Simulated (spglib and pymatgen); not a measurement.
CaIn$_{2}$ in P6₃/mmc

Space group P6₃/mmc (No. 194); a = b = 4.9034 Å, c = 7.8114 Å, α = β = 90.00°, γ = 120.00°

```json
[
 {"atom": "Ca", "site": "2b", "symmetry": "-6m2", "x": "0.0000", "y": "0.0000", "z": "0.2500"},
 {"atom": "In", "site": "4f", "symmetry": "3m.", "x": "0.6667", "y": "0.3333", "z": "0.0495"}
]
```

The cell is strained by +2 % along [110]; perpendicular directions and fractional coordinates are kept.

**Question.** Give the symmetry of the changed crystal and its independent sites.

**Answer.** Orthorhombic, point group mmm (order 8, from 24), Pearson symbol oS12. Sites in one of the equivalent settings:

Space group Cmcm (No. 63); a = 5.001 Å, b = 8.493 Å, c = 7.811 Å, α = β = γ = 90.00°

```
atom  site  symmetry       x       y       z
----  ----  --------  ------  ------  ------
Ca      4c       m2m  0.0000  0.0000  0.2500
In      8f       m..  0.0000  0.3333  0.0495
```

The structure is the DFT-relaxed one (GGA, GGA+U or r2SCAN) of Materials Project entry mp-21068. (spglib and pymatgen; tolerance 0.01 Å.)
